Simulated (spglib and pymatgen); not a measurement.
Film: TiBr2, P-3m1 (No. 164), a = b = 3.8814 Å, c = 6.4235 Å, α = β = 90.00°, γ = 120.00°.

Substrate: GaAs, F-43m (No. 216), a = b = c = 5.7502 Å, α = β = γ = 90.00°; face (110).

Q: Find a small coincidence cell for low-index faces of TiBr2 on GaAs (110), and its misfit.

A: This is not unique; one that fits is lattice matching after Zur and McGill, cells up to 250 Å², about 3 % in length and 1 % in angle, strain as put on the film; geometry alone, chemistry at the interface ignored.

| film face | film meshes | substrate meshes | area (Å²) | side 1 (Å) | side 2 (Å) | angle (°) | strain 1 (%) | strain 2 (%) |
|---|---|---|---|---|---|---|---|---|
| (001) | 18 | 10 | 233.8 | 14.09 | 16.76 | 82.0 | +0.6 | -0.9 |
| (100) | none | – | – | – | – | – | – | – |
| (110) | none | – | – | – | – | – | – | – |
| (012) | none | – | – | – | – | – | – | – |

GaAs: Structure: Materials Project mp-2534, relaxed with DFT.

Structure: Materials Project mp-27785, relaxed with DFT. (spglib and pymatgen; tolerance 0.01 Å.)
